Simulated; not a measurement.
ScSiO:
Space group P4/nmm, origin choice 1 (No. 129); a = b = 3.232 Å, c = 7.449 Å, α = β = γ = 90.00°

```
atom  site  symmetry       x       y       z
----  ----  --------  ------  ------  ------
Sc      2c       4mm  0.5000  0.0000  0.3337
Si      2a      -4m2  0.0000  0.0000  0.0000
O       2c       4mm  0.0000  0.5000  0.3881
```

Relaxed at zero pressure with plane-wave PAW PBEsol.

### Question
The volume is lowered by 3 % and shape and atoms relax at that volume. What pressure results, and how do the axes share the change?

### Answer
4.5 GPa; a -0.9 %, b -0.9 %, c -1.2 %; the energy rises by 5 meV/atom.

### Question
Give the new structure.

### Answer

Space group P4/nmm, origin choice 1 (No. 129); a = 3.202 Å, b = 3.202 Å, c = 7.360 Å, α = 90.00°, β = 90.00°, γ = 90.00°

```tsv
atom	site	symmetry	x	y	z
Sc	2c	4mm	0.5000	0.0000	0.3323
Si	2a	-4m2	0.0000	0.0000	0.0000
O	2c	4mm	0.0000	0.5000	0.3866
```

The phase is kept; no other phase was compared at this pressure.

The start of the workflow was typed in or built on a structure type; neither database checked (COD, Materials Project) lists it. Whether it is the stable phase at ambient conditions was not checked. The PBEsol relaxation kept the symmetry of its start; phonons show weakly imaginary modes. The run is not spin-polarised.

Potentials: the earlier of the program's two PAW sets. The files were generated under PBE; for other functionals the program regenerates the frozen cores, and for LDA and PBEsol the local potential too.
